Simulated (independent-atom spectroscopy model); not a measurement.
**X-ray reflectivity of MoS₂ / Al / Ru / TiN / Si**

Calculated: specular X-ray reflectivity by Parratt recursion with Névot-Croce roughness and Henke factors; no beam divergence or background; θ is the grazing angle of incidence, not 2θ. Photon energy 8047.8 eV; layers from the top.

```csv
layer,density (g/cm³),thickness (nm),roughness of its top (nm)
MoS₂,4.98,4.1,0.92
Al,2.34,11.6,1
Ru,10.82,7.39,0.34
TiN,5.14,13.1,0.39
Si,2.33,substrate,0.84
```

```tsv
θ (°)	log₁₀ R
0.08	-0.01
0.11	-0.02
0.14	-0.03
0.17	-0.03
0.2	-0.05
0.23	-0.07
0.26	-0.11
0.29	-0.26
0.32	-0.25
0.35	-0.15
0.38	-0.19
0.41	-0.28
0.44	-0.42
0.47	-0.69
0.5	-0.92
0.53	-0.91
0.56	-0.96
0.59	-1.07
0.62	-1.23
0.65	-1.51
0.68	-2.11
0.71	-3.70
0.74	-3.19
0.77	-3.38
0.8	-3.24
0.83	-2.52
0.86	-2.26
0.89	-2.22
0.92	-2.26
0.95	-2.33
0.98	-2.41
1.01	-2.50
1.04	-2.56
1.07	-2.60
1.1	-2.71
1.13	-2.92
1.16	-3.19
1.19	-3.46
1.22	-3.72
1.25	-4.03
```

The reflectivity stays below one half from 0.44° on. Away from its ends the grid shows 3 minima deeper than 0.02 in log₁₀ R, and log₁₀ R is -4.0 at 1.25°.
